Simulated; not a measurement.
Relaxed-ion elastic tensor of AlAs (wurtzite, P6_3mc) in GPa (Voigt order), plane-wave PAW PBEsol; density 3.71 g/cm³, 22.84 Å³ per atom.

```
 128  50.4  36.3   0.0   0.0   0.0
50.4   128  36.3   0.0   0.0   0.0
36.3  36.3   147   0.0   0.0   0.0
 0.0   0.0   0.0  31.0   0.0   0.0
 0.0   0.0   0.0   0.0  31.0   0.0
 0.0   0.0   0.0   0.0   0.0  39.0
```

Question: Is the crystal mechanically stable?

Answer: Yes: the smallest eigenvalue of C is 31.0 GPa.

Question: Work out the Voigt, Reuss and Hill averages.

Answer: K_V = 72.2, K_R = 72.2, K_H = 72.2; G_V = 38.9, G_R = 37.3, G_H = 38.1 GPa.

Question: Give Young's modulus, Poisson's ratio, Pugh's ratio and the universal anisotropy index.

Answer: E = 9KG/(3K + G) = 97.2 GPa; ν = 0.28; K/G = 1.89 (ductile by the Pugh limit of 1.75); A_U = 5G_V/G_R + K_V/K_R − 6 = 0.22.

Question: Estimate the sound speeds and the Debye temperature.

Answer: v_l = √((K + 4G/3)/ρ) = 5760 m/s, v_t = √(G/ρ) = 3210 m/s, mean 3570 m/s; Θ = (h/k)(3n/4πV)^(1/3) v_m = 375 K.

Question: Solve the Christoffel equation for the three sound speeds along x, y, z.

Answer: Eigenvalues of C_ijkl n_j n_l equal ρv² (piezoelectric stiffening left out). In km/s, slowest first: x 2.89, 3.25, 5.89; y 2.89, 3.25, 5.89; z 2.89, 2.89, 6.30.

Question: How much does each axis shrink under pressure?

Answer: Linear compressibilities β_i = Σ_j S_ij (j = 1 to 3): x 4.7, y 4.7, z 4.5 per TPa.

The workflow started from a Materials Project entry (that database holds measured and hypothetical structures alike); the Crystallography Open Database copy checked does not list it. It is not the phase usual at ambient conditions (space group No. 216). The cell was relaxed with PBEsol under the symmetry of its start; its stability against distortions is not shown here.

Potentials: the later of the program's two PAW sets.
